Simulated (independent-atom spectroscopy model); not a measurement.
## Electron backscattering and penetration of Cs₂P₂Pd

Material: Cs₂P₂Pd, density 4.465 g/cm³ (from a DFT-relaxed cell). Monte Carlo simulation with 6000 electron tracks, free-atom Dirac elastic cross sections and the Joy-Luo stopping power; no straggling, secondaries or channelling.

Beam tilt 0° from the normal.

```
beam (keV)  backscatter coefficient  mean exit energy / beam energy  depth holding 99 % of tracks (nm)  median deposition depth (nm)  radius holding 90 % of exits (nm)
         5                     0.37                            0.73                                250                            73                                120
        15                     0.38                            0.72                               1300                           400                                710
        25                     0.38                            0.73                               3000                           910                               1700
```

Run: 1.4 s of CPU time on 1 thread of Intel(R) Xeon(R) Processor @ 2.60GHz (shared host), peak memory 0.87 GiB.
